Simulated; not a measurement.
Starting cell, KNbO3 (cubic perovskite):

```
CELL_PARAMETERS angstrom
      4.02640     0.00000     0.00000
      0.00000     4.02640     0.00000
      0.00000     0.00000     4.02640
ATOMIC_POSITIONS crystal
  K  0.00000 0.00000 0.00000
  Nb 0.50000 0.50000 0.50000
  O  0.00000 0.50000 0.50000
  O  0.50000 0.50000 0.00000
  O  0.50000 0.00000 0.50000
```

The atoms are displaced by Q × the pattern below (from a DFPT mode at Γ, largest move 1; Q in Å), at fixed cell. It is one choice among 3 degenerate patterns.

| atom | x | y | z |
|---|---|---|---|
| K1 | 0.000 | 0.000 | 0.035 |
| Nb2 | 0.000 | 0.000 | -0.401 |
| O3 | 0.000 | 0.000 | 0.621 |
| O4 | 0.000 | 0.000 | 1.000 |
| O5 | 0.000 | 0.000 | 0.621 |

Level of theory: PBE (plane waves to 420 eV, PAW, scalar-relativistic). k mesh 8×8×8 (Γ-centred), fixed occupations. KNbO3 is run without spin polarisation. KNbO3 was relaxed with its symmetry unable to fall. This is a high-temperature form of KNbO3. The zero of ΔE is the undisplaced structure.

```
Q (Å)    ΔE (meV/cell)
-------  -------------
-0.1760           64.6
-0.1467       withheld
-0.1173          -17.2
-0.0880          -19.9
-0.0587          -12.4
-0.0293           -3.7
0.0000             0.0
0.0293            -3.7
0.0587           -12.4
0.0880           -19.9
0.1173           -17.2
0.1467        withheld
0.1760            64.6
```

### Question
Fit an even polynomial form (powers 2, 4, 6) to the given rows and predict ΔE at Q = -0.1467.

### Answer
Least squares on the 11 given rows: ΔE = (-4420)·Q² + (246900)·Q⁴ + (-1191000)·Q⁶, in meV/cell with Q in Å; root-mean-square residual 0.05 meV/cell. At -0.1467 the fit gives 7.4 meV/cell; the calculation gives 6.7 meV/cell, so the interpolation is off by 0.7 (+10.4 %). The quadratic term alone would give -95.1 meV/cell: it is negative, as the undisplaced cell is unstable along this move.

(For displaced atoms, the force is minus the slope of the energy, and its curvature is a force constant, which sets phonon frequencies.)
